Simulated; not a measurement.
Forces come from PBEsol: a Nosé-Hoover thermostat at fixed volume, 1000 K, steps of 1.5 fs. Classical nuclei, no spin polarisation; a few dozen steps show the first response, not equilibrium. The structure comes from a prototype and may be hypothetical.

```yaml
crystal:
  lattice:
    - [5.6396865445, 0.0, 0.0]
    - [-2.8198432723, 4.8841118169, 0.0]
    - [0.0, 0.0, 6.5939480285]
  atoms:
    - { symbol: La, position: [0.3333333333, 0.6666666667, -0.0625] }
    - { symbol: La, position: [0.6666666667, 0.3333333333, 0.4375] }
    - { symbol: Bi, position: [0.3333333333, 0.6666666667, 0.4375] }
    - { symbol: Bi, position: [0.6666666667, 0.3333333333, 0.9375] }
kpoints:
  mp_grid: { grid: [6, 6, 2] }
hamiltonian:
  xc: pbesol
scf:
  occupations: { method: fermi_dirac, width: 0.086 }
md:
  ensemble: nvt_nose_hoover
  temperature: 1000
  timestep: 1.5
  n_steps: 20
  initial_velocities: maxwell_boltzmann
  seed: 7921
```

Run as `dft run input.yaml --threads 4 --pin off --max-ram 3686MiB --backend cpu --events-out ev --progress --plain --runs-dir out`.

Task: What wall time did it need on 4 threads of Arm Neoverse V2, with other jobs on the host, and how much host memory at the peak?

Result: About 77 s, with a peak of 0.66 GiB.

Task: How do temperature and energy develop?

Result: The temperature goes from 1000 K to 762 K in 30 fs. The thermostat hasn't had time to restore it. 

| step | t (fs) | T (K) | free energy F from step 0 (meV/atom) | kinetic energy (meV/atom) | largest force (eV/Å) |
| --- | --- | --- | --- | --- | --- |
| 0 | 0 | 1000 | 0.0 | 96.9 | 0.00 |
| 1 | 1.5 | 999 | 0.1 | 96.9 | 0.04 |
| 2 | 3 | 997 | 0.3 | 96.7 | 0.08 |
| 3 | 4.5 | 993 | 0.7 | 96.3 | 0.12 |
| 4 | 6 | 988 | 1.1 | 95.8 | 0.16 |
| 5 | 7.5 | 982 | 1.8 | 95.2 | 0.20 |
| 6 | 9 | 974 | 2.5 | 94.4 | 0.24 |
| 7 | 10.5 | 965 | 3.4 | 93.6 | 0.27 |
| 8 | 12 | 955 | 4.4 | 92.6 | 0.31 |
| 9 | 13.5 | 944 | 5.5 | 91.5 | 0.34 |
| 10 | 15 | 931 | 6.7 | 90.3 | 0.38 |
| 11 | 16.5 | 918 | 8.0 | 89.0 | 0.41 |
| 12 | 18 | 904 | 9.4 | 87.6 | 0.44 |
| 13 | 19.5 | 888 | 10.9 | 86.1 | 0.47 |
| 14 | 21 | 872 | 12.5 | 84.6 | 0.50 |
| 15 | 22.5 | 856 | 14.1 | 82.9 | 0.53 |
| 16 | 24 | 838 | 15.8 | 81.3 | 0.56 |
| 17 | 25.5 | 820 | 17.6 | 79.5 | 0.58 |
| 18 | 27 | 801 | 19.5 | 77.7 | 0.61 |
| 19 | 28.5 | 782 | 21.4 | 75.8 | 0.63 |
| 20 | 30 | 762 | 23.4 | 73.9 | 0.66 |

Positions (Å) and forces (eV/Å) at step 20:
```
La   0.006   3.108  -0.424    -0.103   0.633   0.153
La   2.803   1.611   2.905     0.117  -0.075  -0.178
Bi   0.017   3.259   2.916    -0.103   0.008  -0.167
Bi   2.811   1.735   6.144     0.089  -0.567   0.193
```
